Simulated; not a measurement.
AlBiN₂ in space group P3m1 (No. 156; Bi on 1b, N on 1b, Al on 1c, N on 1c) under volume change, DFT-PBEsol with PAW potentials, shape and atoms relaxed at each volume.

| V (Å³/atom) | E − E(relaxed) (meV/atom) | P (GPa) |
|---|---|---|
| 13.788 | 38.4 | 10.31 |
| 14.243 | 15.4 | 6.01 |
| 14.697 | 3.5 | 2.58 |
| 15.152 | 0.0 | 0.01 |
| 15.606 | 2.7 | -1.81 |
| 16.061 | 9.6 | -2.93 |
| 16.515 | 18.7 | -3.39 |

Q: What does a third-order Birch–Murnaghan fit give for V₀, B₀ and B′?

A: V₀ = 15.16 Å³/atom, B₀ = 68.1 GPa, B′ = 10.8.

The start of the workflow was typed in or built on a structure type; neither database checked (COD, Materials Project) lists it. Whether it is the stable phase at ambient conditions was not checked. The cell was relaxed with PBEsol under the symmetry of its start; its stability against distortions is not shown here. The volume moved by 20 % from the start of the relaxation. Spin–orbit coupling is left out wherever it is not named.

Potentials: the earlier of the program's two PAW sets. The files were generated under PBE; for other functionals the program regenerates the frozen cores, and for LDA and PBEsol the local potential too.
